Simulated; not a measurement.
Here is the system:

In3Ru:
```
CELL_PARAMETERS angstrom
      7.08793     0.00000     0.00000
      0.00000     7.08793     0.00000
      0.00000     0.00000     7.36448
ATOMIC_POSITIONS crystal
  In 0.15599 0.15599 0.26307
  In 0.84401 0.84401 0.73693
  In 0.34401 0.65599 0.76307
  In 0.65599 0.34401 0.23693
  In 0.84401 0.84401 0.26307
  In 0.15599 0.15599 0.73693
  In 0.65599 0.34401 0.76307
  In 0.34401 0.65599 0.23693
  In 0.50000 0.00000 0.00000
  In 0.50000 0.00000 0.50000
  In 0.00000 0.50000 0.50000
  In 0.00000 0.50000 0.00000
  Ru 0.65496 0.65496 0.00000
  Ru 0.34504 0.34504 0.00000
  Ru 0.84504 0.15496 0.50000
  Ru 0.15496 0.84504 0.50000
```

This is the PBE-relaxed structure.

Question: All from PBE in a plane-wave PAW code, unless another level is named. Estimate the smallest direct gap on the standard path.

Answer: 0.60 eV.

Question: Give the band gap.

Answer: 0.24 eV (indirect).

Question: Next, the conduction-band minimum?

Answer: on the Γ–Z line, 77 % of the way from Γ (2 equivalent valleys).

Question: Give the valence-band maximum.

Answer: on the A–Z line, 12 % of the way from A.

Space group P4_2/mnm. The workflow started from a Materials Project entry (that database holds measured and hypothetical structures alike); the Crystallography Open Database copy checked does not list it. Whether it is the stable phase at ambient conditions was not checked. The cell was relaxed with PBE under the symmetry of its start; its stability against distortions is not shown here. No spin polarisation was allowed. Scalar-relativistic: spin–orbit coupling is off unless named, which matters more the heavier the elements.

Potentials: the later of the program's two PAW sets.
